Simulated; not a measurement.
## RaAg3 in the TiAl3-type structure

The computed numbers are results of PBEsol, scalar-relativistic (no spin polarisation) in a plane-wave PAW code at 600 eV, 8×8×8 k-mesh, Gaussian smearing of 0.05 eV; PAW files: the program's generated set soft_2.

```
CELL_PARAMETERS angstrom
-2.66531 2.66531 3.69131
2.66531 -2.66531 3.69131
2.66531 2.66531 -3.69131
ATOMIC_POSITIONS crystal
Ra 0.00000 0.00000 0.00000
Ag 0.50000 0.50000 0.00000
Ag 0.75000 0.25000 0.50000
Ag 0.25000 0.75000 0.50000
```

The cell came from substitution into a structure type; no database entry of this phase was matched, which doesn't show that none exists.

At this volume the pressure is -0.13 GPa; it isn't quite the equilibrium of this level of theory.

The cell has space group I4/mmm (read at 0.01 Å). In it the stress is -0.15, -0.15, -0.08, 0.00, 0.00, 0.00 GPa and the largest force component 0.000 eV/Å. Each change below starts from this cell, without further relaxation. Stress is in GPa, positive in compression, in the order xx, yy, zz, yz, xz, xy; energies are counted from the cell above and are free energies with the smearing's entropy, which match forces and stress in a metal.

What happens when atom 2 (Ag) is moved by 0.12 Å along x?

The energy changes by 2.2 meV per cell, and the force on it along the shift is -0.0395 eV/Å (−F/u = 0.33 eV/Å²). Stress: -0.04, -0.08, -0.05, 0.00, 0.00, 0.00.
```
atom  Fx (eV/Å)     Fy      Fz
 Ra1      0.093  0.000   0.000
 Ag2     -0.040  0.000   0.000
 Ag3     -0.027  0.000   0.006
 Ag4     -0.027  0.000  -0.006
```
In a harmonic crystal the energy would rise by −½F·u = ½ × 0.33 × 0.12² eV = 2.4 meV, close to the run's value; the rest is anharmonic or numerical.

What stress follows from an engineering strain of 1 % in zz, atoms carried along?

-0.53, -0.53, -0.49, 0.00, 0.00, 0.00 GPa; the energy changes by 1.9 meV per cell.
The change of the stress over the strain gives a clamped-atom stiffness of about 41 GPa for this component, a secant value that lies under the elastic constant in tension and over it in compression, by several per cent for each per cent of strain.
In a harmonic crystal the energy would rise by V(½Cε² − σ₀ε), with σ₀ the stress of the unstrained cell, = 1.9 meV, which matches.

These numbers lack spin–orbit coupling.

Time and hardware: 3 timed runs behind this (PBEsol single point; inputs of 4 atoms) needed 7.3 to 23 s of wall time each, on 4 threads (processor not recorded). The program was a development build.
